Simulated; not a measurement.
## NiN₂: input and output

The input, for the program (plane waves, PAW):

```yaml
crystal:
  lattice:
    - [1.289674, 2.233779, 0.0]
    - [-1.289674, 2.233779, 0.0]
    - [0.0, 0.0, 4.309555]
  atoms:
    - { symbol: Ni, position: [0.0, 0.0, 0.0] }
    - { symbol: "N", position: [0.33333, 0.33334, 0.25] }
    - { symbol: "N", position: [0.66667, 0.66666, 0.75] }
  symmetry: { tolerance: 0.0003 }
kpoints:
  mp_grid: { grid: [14, 14, 8], shift: [0, 0, 0] }
  band_path:
    path:
      - [0.0, 0.0, 0.0]
      - [0.5, 0.5, 0.0]
      - [0.33333333, 0.66666667, 0.0]
      - [0.0, 0.0, 0.0]
      - [0.0, 0.0, 0.5]
      - [0.5, 0.5, 0.5]
      - [0.33333333, 0.66666667, 0.5]
      - [0.0, 0.0, 0.5]
      - [0.5, 0.5, 0.5]
      - [0.5, 0.5, 0.0]
      - [0.33333333, 0.66666667, 0.5]
    npoints: 6
magnetization:
  spin_polarized: false
scf:
  occupations: { method: gaussian, width: 0.187 }
  lower_state_search: "off"
  max_iter: 200
hamiltonian:
  pseudopotentials: { kind: paw }
  xc: pbe
basis:
  ecutwfc: 420
  fft_grid_basis: typed
output:
  forces: true
  stress: true
  eigenvalues: true
  bader: true
  populations: true
  elf: true
  write_potential: true
  volumetric_format: npy
  dos:
    e_range: [-12, 8]
    de: 0.05
    projected: { site_lists: { "N": ["N"], Ni: [Ni] } }
checkpoint:
  read: saved_state
```

The saved state is an earlier solution for the same cell, perhaps on another mesh. 

Output (shortened):

```
Warning: the atoms were moved onto the symmetric positions of the space group found under crystal.symmetry.tolerance 3.0e-4 (fractional; no operation is sought that the atoms, as they stand in a round, miss by more than twice it, and no atom is moved by as much as it), and the run uses the moved positions.
Pseudopotentials: kind: paw
Pseudopotential: Ni, paw, valence charge 18, recommended cutoff 420 eV (normal), Ni.paw
Pseudopotential: N, paw, valence charge 5, recommended cutoff 420 eV (normal), N.paw
Functional definition: PBE
  exchange = pbe_x(kappa = kappa, mu = beta*pi^2/3)
  correlation = pbe_c(beta = beta)
Crystal: 3 atoms, lattice volume = 24.830 Å³
Basis set: ecut = 420 eV, 501 PW (Γ), exchange–correlation on 36×36×60 points (8 copies of the dense FFT grid, shifted against one another)
Bands: 18, of which v1, the nominal top of the filled ones, is band 14 counted from 1 (13 counted from 0)
Symmetry: 12 space group operations
Space group: P-3m1 (ITA 164), of the structure as read, at distance tolerance 8.8e-4 Å
k-points: 168 of 1568
Initial density: read from a saved state, or passed on in memory by an earlier SCF of this step, an earlier step, the calling program or the single point that the run made first
Functional: x = pbe(κ = 0.804, μ = 0.2195), c = pbe(β = 0.0667)
Free energy (F): -6602.5172 eV
Harris-Foulkes:  -6602.5172 eV  (|F-HF|=6.50e-9)
Internal energy: -6602.4845 eV  (E = F + TS)
E sigma→0 (E₀):  -6602.5008 eV
Entropy (-TS):   -0.0327 eV (-10.895 meV/atom)
Fermi energy:    12.3030 eV
--- Per-component energies (eV) ---
  E_band       = -372.6722
  E_kinetic    = 535.8688
  E_local      = -5101.4841  (includes V_loc(G=0)·N_el)
  E_nonlocal   = 718.8784
  E_hartree    = 2138.3776
  E_xc         = -205.1651
  E_vxc        = -262.4266  (∫ρ·V_xc dr)
  E_paw        = -1871.1704  (= ΣΔE_a)
  E_vpaw       = -540.2722  (= ΣTr[D̂ρ^β])
  E_aug_tail   = 0.0007  (compensation charges beyond the density's cutoff)
  E_ewald      = -2817.7904
  E_smearing   = -0.0327  (= −TS)
--- Forces (eV/Å), atoms counted from 1 ---
  atom   1  Ni     0.0000     0.0000     0.0000
  atom   2  N      0.0000     0.0000     1.3386
  atom   3  N      0.0000     0.0000    -1.3386
--- Stress (GPa, compression-positive) ---
       51.1150       0.0000       0.0000
        0.0000      51.1150       0.0000
        0.0000       0.0000       9.3947
  P = ⅓ Tr σ = 37.2082 GPa (372.082 kbar)
--- Löwdin populations: 3 sites ---
  site symbol       q [e]
     0     Ni     16.9296
     1      N      5.4730
     2      N      5.4730
  spilling = 0.0044 (of n_electrons = 28.0000)
--- Bader charges: 3 sites ---
  site symbol  charge [e]  shift [e]
     0     Ni      1.1220     0.0232
     1      N     -0.5610     0.0116
     2      N     -0.5610     0.0116
```

Total energies depend on the potentials used, so only differences within one code and one set of settings carry meaning.

Origin: a known structure type with other elements, at an estimated volume, so it need not be a known compound. Caveats: no spin polarisation, so a magnetic state may lie lower; atoms or cell far from equilibrium; wide smearing.

Cost: the run behind this (3 atoms in its input) needed 46 s of wall time on one thread (processor not recorded). The program was a development build.
